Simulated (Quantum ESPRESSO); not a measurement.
Li6MgBr8, space group Fm-3m (No. 225):

```
CELL_PARAMETERS angstrom
      0.00000     5.45922     5.45922
      5.45922     0.00000     5.45922
      5.45922     5.45922     0.00000
ATOMIC_POSITIONS crystal
  Li 0.00000 0.50000 0.00000
  Li 0.50000 0.00000 0.00000
  Li 0.50000 0.00000 0.50000
  Li 0.00000 0.50000 0.50000
  Li 0.00000 0.00000 0.50000
  Li 0.50000 0.50000 0.00000
  Mg 0.00000 0.00000 0.00000
  Br 0.25000 0.25000 0.25000
  Br 0.75000 0.75000 0.75000
  Br 0.24447 0.75553 0.24447
  Br 0.75553 0.24447 0.75553
  Br 0.24447 0.75553 0.75553
  Br 0.75553 0.24447 0.24447
  Br 0.24447 0.24447 0.75553
  Br 0.75553 0.75553 0.24447
```
The cell comes from the Materials Project (a computed structure). It is Li6MgBr8 in Fm-3m; whether this form has been observed was not checked. Stability against distortions was not tested.

```csv
site,Wyckoff letter,site symmetry
Li,d,mmm
Mg,a,m-3m
Br1,c,-43m
Br2,e,4mm
```

Cores are frozen. Against all-electron runs on small test molecules, this scheme's |Vzz| missed by −5 % on Br.

**Question.** Where does symmetry force the field gradient to vanish or to be axial, and what does PBE PAW (JTH datasets; density from pw.x of a modified build of Quantum ESPRESSO, gradients reconstructed from it by a script) give?

**Answer.** 
```tsv
site	by symmetry	Vzz (a.u.)	η_Q
Li	η is free	under 0.02	–
Mg	vanishes (cubic site)	0	–
Br1	vanishes (cubic site)	0	–
Br2	axial, η = 0 (an axis of order 3 or more)	0.128	0.00
```
